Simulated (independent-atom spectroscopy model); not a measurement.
**Microprobe k-ratios of Tb₂TeO₂**

Material: Tb₂TeO₂, density 8.206 g/cm³ (from a cell in the Crystallography Open Database). k-ratios are calculated against notional pure-element standards by Monte Carlo with 8000 tracks; absorption is included, secondary fluorescence is not, and H to Be give no line. Absorption of lines under 1 keV comes from tables that are poor there, so their k-ratios are uncertain by tens of per cent; lines near an edge of the matrix are ill-defined too.

Beam 20 keV at normal incidence, take-off angle 40°.

```tsv
line	mass share (%)	k-ratio	k / mass fraction	escaping fraction	mean depth (nm)
Tb Lα	66.6	0.627	0.94	0.90	290
Te Lα	26.7	0.239	0.89	0.78	320
O Kα	6.7	0.0341	0.51	0.19	390
```

Run: 0.69 s of CPU time on 1 thread of Intel(R) Xeon(R) Processor @ 2.60GHz (shared host), peak memory 0.87 GiB. The time includes the standards where they had not yet been cached.
